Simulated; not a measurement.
# Ac₃Cu in the antiAuCu3 structure

The computed numbers are results of PBEsol, scalar-relativistic (no spin polarisation) in a plane-wave PAW code at 600 eV, Γ-centred 6×6×6 mesh, 0.05 eV Gaussian smearing. The datasets are the program's generated set soft_2.

```
CELL_PARAMETERS angstrom
5.12830 0.00000 0.00000
0.00000 5.12830 0.00000
0.00000 0.00000 5.12830
ATOMIC_POSITIONS crystal
Ac 0.00000 0.50000 0.50000
Ac 0.50000 0.50000 0.00000
Ac 0.50000 0.00000 0.50000
Cu 0.00000 0.00000 0.00000
```

The structure was built from a prototype; whether the compound forms in it isn't claimed.

The cell is relaxed to zero pressure at this level.

Path: Γ–X–M–Γ–R–X | R–M, with Γ = (0.000, 0.000, 0.000), X = (0.000, 0.500, 0.000), M = (0.500, 0.500, 0.000), R = (0.500, 0.500, 0.500) in reciprocal vectors of the calculation's cell.

Is it a metal or an insulator, and if it has a gap, where are the band edges on this path?

A metal: bands cross the Fermi level.

Bands as a text map, energy in eV from the Fermi level (dashes), each leg drawn with the same width:
```
  2.86 | *  * ***   *** *** * ****    *  ***   ******
  2.57 |  **   *     *****             *   *      ***
  2.29 |**  **   ***** ** ******  * *   *** **   * * 
  2.00 | **  ******** ** *  *   * ** **   **  * *   *
  1.71 |   **** *******       *    ****   * *********
  1.43 |       ****    * ***     **  *** *** ** **   
  1.14 |       ***    *          * * *******  **  ***
  0.86 |      *  **  * ** *    *****  ****     *     
  0.57 |     *    **** ***            * *       *    
  0.29 |    *      *******      *      * *       ****
  0.00 |---*-*****---**--**-------*----*-***-----****
 -0.29 |  ***    ** *  *  **   ***     *  *      **  
 -0.57 |*********  **  *********  *   *  ***    *    
 -0.86 |   *      ******         *      *      *   **
 -1.14 |    *    *  ** *        *  ******** *******  
 -1.43 |     ****       *          *  **   *         
 -1.71 |           *     *        *     *            
 -2.00 |     *********** **     *********************
 -2.29 |****************************  ******   ******
 -2.57 |*****  * *******   *****   ****  * ****   ***
 -2.86 |  *    **       *  *  *         * **     *   
 -3.14 |**    *          *  **   **    *        *    
 -3.43 |     *                  *  * **       **     
 -3.71 |    *             *         *       **       
 -4.00 |                       *                     
 -4.29 |   *               *                         
 -4.57 | **                 * *                      
 -4.86 |*                    *                       
        Γ      X      M      Γ      R      XR       M
```

For elements this heavy, spin–orbit coupling would shift levels and gaps; it isn't included here.

Cost: the PBEsol single point behind this (4 atoms in its input) took 32 s on 4 threads (processor not recorded). The program was a development build.
